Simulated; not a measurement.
NaNbO$_{3}$ (cubic perovskite)

```xyz
5
Lattice="3.9146 0.0000 0.0000 0.0000 3.9146 0.0000 0.0000 0.0000 3.9146" Properties=species:S:1:pos:R:3 pbc="T T T"
Na     0.0000     0.0000     0.0000
Nb     1.9573     1.9573     1.9573
O      1.9573     1.9573     0.0000
O      0.0000     1.9573     1.9573
O      1.9573     0.0000     1.9573
```

The slice is a {100} plane (indices of the conventional cell) through the point (0.000, 0.500, 0.500) (fractional), spanned by u = [100] and v = [010] in vectors of this cell: u (3.91 Å) and v (3.91 Å, at 90° to u). It covers one period; positions are fractions (u, v).

Computed with LDA (plane waves to 420 eV, PAW, scalar-relativistic). k mesh 9×9×9. Inside the PAW spheres the values are not all-electron values, and peaks at nuclei hang on which shells count as valence. NaNbO3 is run without spin polarisation. NaNbO3 was relaxed with its symmetry unable to fall. This is a high-temperature form of NaNbO3.

Three fields on this plane, each scaled to ten steps between its own extremes (0 low, 9 high; the total valence density on a logarithmic scale, the potential cut 8 eV below its top; x marks points blanked near nuclei; v = 0 in the bottom row):

Map A
```
|xxxxx000xxxxxxxxx000xxxx|
|xxxxx000xxxxxxxxx000xxxx|
|xxxx20000xxxxxxx00002xxx|
|xxx4420000xxxxx0000244xx|
|777664100000000000146677|
|888876410000000001467888|
|999987642000000024678999|
|9999987642xxxxx246789999|
|999999864xxxxxxx46899999|
|99999987xxxxxxxxx7899999|
|99999987xxxxxxxxx7899999|
|99999987xxxxxxxxx7899999|
|99999987xxxxxxxxx7899999|
|99999987xxxxxxxxx7899999|
|999999864xxxxxxx46899999|
|9999987642xxxxx246789999|
|999987642000000024678999|
|888876410000000001467888|
|777664100000000000146677|
|xxx4420000xxxxx0000244xx|
|xxxx20000xxxxxxx00002xxx|
|xxxxx000xxxxxxxxx000xxxx|
|xxxxx000xxxxxxxxx000xxxx|
|xxxxx000xxxxxxxxx000xxxx|
```

Map B
```
|xxxxx889xxxxxxxxx988xxxx|
|xxxxx889xxxxxxxxx988xxxx|
|xxxx87789xxxxxxx98778xxx|
|xxx8766789xxxxx9876678xx|
|777665567899999876556677|
|665544456788888765444556|
|444434456788988765443444|
|3222334678xxxxx876433222|
|111224568xxxxxxx86542211|
|00112457xxxxxxxxx7542110|
|00012467xxxxxxxxx7642100|
|00013467xxxxxxxxx7643100|
|00012467xxxxxxxxx7642100|
|00112457xxxxxxxxx7542110|
|111224568xxxxxxx86542211|
|3222334678xxxxx876433222|
|444434456788988765443444|
|665544456788888765444556|
|777665567899999876556677|
|xxx8766789xxxxx9876678xx|
|xxxx87789xxxxxxx98778xxx|
|xxxxx889xxxxxxxxx988xxxx|
|xxxxx889xxxxxxxxx988xxxx|
|xxxxx989xxxxxxxxx989xxxx|
```

Map C
```
|xxxxx525xxxxxxxxx525xxxx|
|xxxxx524xxxxxxxxx425xxxx|
|xxxx94237xxxxxxx73249xxx|
|xxx9731147xxxxx7411379xx|
|999752111345554311125799|
|876421111222322211112467|
|543210123455655432101234|
|2110012579xxxxx975210011|
|000002479xxxxxxx97420000|
|00001369xxxxxxxxx9631000|
|00001479xxxxxxxxx9741000|
|00002589xxxxxxxxx9852000|
|00001479xxxxxxxxx9741000|
|00001369xxxxxxxxx9631000|
|000002479xxxxxxx97420000|
|2110012579xxxxx975210011|
|543210123455655432101234|
|876421111222322211112467|
|999752111345554311125799|
|xxx9731147xxxxx7411379xx|
|xxxx94237xxxxxxx73249xxx|
|xxxxx524xxxxxxxxx425xxxx|
|xxxxx525xxxxxxxxx525xxxx|
|xxxxx635xxxxxxxxx536xxxx|
```

Problem. Assign the maps to these fields: electron localisation function (ELF); valence electron density; electrostatic potential energy of an electron, from the cell's mean.

Solution. A is the electrostatic potential energy of an electron, from the cell's mean; B is the valence electron density; C is the electron localisation function (ELF).
